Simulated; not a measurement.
Input:

CdTe:
```
CdTe
1.0
    4.63199     0.00000     0.00000
   -2.31600     4.01142     0.00000
    0.00000     0.00000     7.59528
Cd Te
2 2
Cartesian
  0.00000   2.67428   0.00218
  2.31600   1.33714   3.79982
  0.00000   2.67428   2.84605
  2.31600   1.33714   6.64369
```

This is the r²SCAN-relaxed structure.

Question: All from DFT-r²SCAN with PAW potentials, unless another level is named. Give the Bader charges.

Answer: Cd +0.62, Te -0.62 e.

Space group P6_3mc (wurtzite). The workflow started from a Materials Project entry (that database holds measured and hypothetical structures alike); the Crystallography Open Database copy checked does not list it. It is not the phase usual at ambient conditions (space group No. 216). Symmetry was held in the r²SCAN relaxation; whether a distortion lowers the energy is not shown. Spin–orbit coupling is left out wherever it is not named.

Potentials: the later of the program's two PAW sets.
